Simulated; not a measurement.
## VSb in the zincblende structure

Method: PBE, scalar-relativistic; collinear spin; PAW, 420 eV, Γ-centred 12×12×12 mesh, 0.05 eV Gaussian smearing. The datasets are the program's generated set soft_2.

```
V Sb
1.0
     0.00000    3.08898    3.08898
     3.08898    0.00000    3.08898
     3.08898    3.08898    0.00000
V Sb
1 1
Direct
  0.00000 0.00000 0.00000
  0.25000 0.25000 0.25000
```

The start was a prototype's sites filled with these elements, not a measured cell.

The geometry is fixed. Moments are started on V in several ways. q is the propagation vector of an order in a doubled cell, in units of this cell's reciprocal vectors; doubled cells take an equivalent mesh or are counted from a ferromagnetic run in the same cell, unless said otherwise. Energies count from the first row, the state in which the cell was relaxed.

The starts:
- ferromagnetic
- no spin polarisation
- antiparallel, q = (0, 0, 1/2)
- antiparallel, q = (0, 1/2, 1/2)
- small parallel moments

(1) Which start ends lowest, and how far above it lies the solution without spin polarisation?

Answer:

(1) Lowest, alike within 0.5 meV/atom: ferromagnetic; small parallel moments (which grew into the full parallel moments). Without spin polarisation the energy is 291 meV/atom higher.

```csv
start,largest typed moment (μB),ΔE (meV/atom),gap on the mesh (eV),P (GPa),final spin moments (μB)
ferromagnetic,2.18,0.0,0.02,0.0,V 1.97; Sb -0.15
no spin polarisation,0.00,291.5,metal,-3.1,none
"antiparallel, q = (0, 0, 1/2)",1.00,58.9,metal,0.6,"V 2.00, -2.00; Sb -0.08, 0.08"
"antiparallel, q = (0, 1/2, 1/2)",1.00,84.5,metal,0.7,"V 1.99, -1.99"
small parallel moments,0.50,0.0,0.02,0.0,V 1.97; Sb -0.15
```

The program noted a lower state or an instability beside: antiparallel, q = (0, 0, 1/2); antiparallel, q = (0, 1/2, 1/2). The lower rows of the table may be what it saw.

The atoms aren't at rest in: antiparallel, q = (0, 0, 1/2) (forces up to 0.24 eV/Å), so relaxing would lower that row.

Without spin polarisation the pressure is 3.1 GPa lower than in the lowest state, so the magnetic solution wants the larger cell.

Gaps under about 0.06 eV aren't resolved at this smearing.

Only orders that fit these small cells were tried, so the real crystal's order may be another.

No spin–orbit coupling, a notable omission for heavy elements. Site moments are of spin, integrated over atomic spheres. A gap on the mesh alone may be smaller, or close, between its points. Spin–orbit coupling shifts the heavy anion's p levels by more than this gap and may close it.

The state of the open shells isn't shown to be the lowest.

Time and hardware: 6 of the runs behind this (inputs of 2 to 4 atoms) took 2.9 to 42 s of wall time each (median 23 s), on 2 threads of Arm Neoverse V2. Launch command: `dft run input.yaml --threads 2 --pin off --max-ram 2662MiB --backend cpu --events-out ev --progress --plain --runs-dir out`. The hosts were shared with other jobs. The program was a development build.
